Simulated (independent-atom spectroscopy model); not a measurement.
**X-ray reflectivity of In₂O₃ / Si**

Simulated: specular X-ray reflectivity by Parratt recursion with Névot-Croce roughness and Henke factors; no beam divergence or background; θ is the grazing angle of incidence, not 2θ. Photon energy 6930.3 eV; layers from the top.

```
layer  density (g/cm³)  thickness (nm)  roughness of its top (nm)
In₂O₃             6.61            3.96                       0.31
   Si             2.33       substrate                       0.57
```

```
θ (°)  log₁₀ R
  0.1    -0.03
 0.15    -0.04
  0.2    -0.06
 0.25    -0.12
  0.3    -0.46
 0.35    -0.66
  0.4    -0.82
 0.45    -0.96
  0.5    -1.10
 0.55    -1.24
  0.6    -1.37
 0.65    -1.50
  0.7    -1.64
 0.75    -1.77
  0.8    -1.91
 0.85    -2.06
  0.9    -2.21
 0.95    -2.38
    1    -2.55
 1.05    -2.73
  1.1    -2.92
 1.15    -3.12
  1.2    -3.33
 1.25    -3.54
  1.3    -3.73
 1.35    -3.85
  1.4    -3.90
 1.45    -3.89
  1.5    -3.85
 1.55    -3.81
  1.6    -3.78
 1.65    -3.76
  1.7    -3.75
 1.75    -3.76
  1.8    -3.78
 1.85    -3.81
  1.9    -3.85
 1.95    -3.91
    2    -3.97
 2.05    -4.04
  2.1    -4.11
 2.15    -4.20
  2.2    -4.29
 2.25    -4.39
  2.3    -4.49
 2.35    -4.59
  2.4    -4.69
 2.45    -4.79
  2.5    -4.88
 2.55    -4.95
```

The reflectivity stays below one half from 0.3° on. Away from its ends the grid shows 1 minimum deeper than 0.02 in log₁₀ R, and log₁₀ R is -5.0 at 2.55°.
